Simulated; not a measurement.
Ni₂Si (Co2Si type, space group Pnma)

```
Ni2Si
1.0
    5.02104     0.00000     0.00000
    0.00000     3.73092     0.00000
    0.00000     0.00000     7.07625
Ni Si
8 4
Direct
  0.54061   0.25000   0.79603
  0.04061   0.25000   0.70397
  0.45939   0.75000   0.20397
  0.95939   0.75000   0.29603
  0.16949   0.25000   0.06035
  0.66949   0.25000   0.43965
  0.83051   0.75000   0.93965
  0.33051   0.75000   0.56035
  0.71303   0.25000   0.11460
  0.21303   0.25000   0.38540
  0.28697   0.75000   0.88540
  0.78697   0.75000   0.61460
```

This relaxed cell (volume V₀) is scaled evenly in all directions, its shape held. The atoms relax within the cell's symmetry.

These are PBE (plane waves to 420 eV, PAW, scalar-relativistic) values and carry that method's errors. k mesh 8×10×6 (Γ-centred), Fermi-Dirac smearing 0.05 eV. The energy includes the smearing's −TS. Compression counts positive. With the shape held, the modulus is that of even scaling; a crystal free to change shape is softer. Ni2Si is run without spin polarisation. Ni2Si was relaxed with its symmetry unable to fall. Relaxed Ni2Si has the space group of a phase filed in the COD or a table of measured cells, and wasn't matched to it further. The PAW data are the program's earlier set. The zero of ΔE is the relaxed starting cell. The last digit holds for this mesh only.

```
V (Å³/atom)  ΔE (meV/atom)
-----------  -------------
10.384                27.4
10.516            withheld
10.649                 9.4
10.782                 4.1
10.914                 1.0
11.047                 0.0
11.179                 1.0
11.312                 3.7
11.444                 8.2
11.577                14.3
11.709                21.8
```

Fit a third-order Birch-Murnaghan form (E₀, V₀, B₀, B₀′ free) to the given rows and predict ΔE at V = 10.516.

Least squares on the 10 given rows: ΔE = E₀ + (9V₀B₀/16)·y²·[2 + (B₀′ − 4)y], y = (V₀/V)^(2/3) − 1, with V₀ = 11.047 Å³/atom, B₀ = 196.4 GPa (160.2 GPa = 1 eV/Å³; the term in eV is multiplied by 1000), B₀′ = 4.67, E₀ = 0.01 meV/atom; root-mean-square residual 0.02 meV/atom. At 10.516 the fit gives 17.2 meV/atom; the calculation gives 17.1 meV/atom, so the interpolation is off by 0.1 (+0.6 %). For the pressure the fit gives 10.9 GPa against the computed 10.9 GPa.

(A scan under strain: stresses follow from slopes of the energy per volume, elastic moduli from its curvatures.)
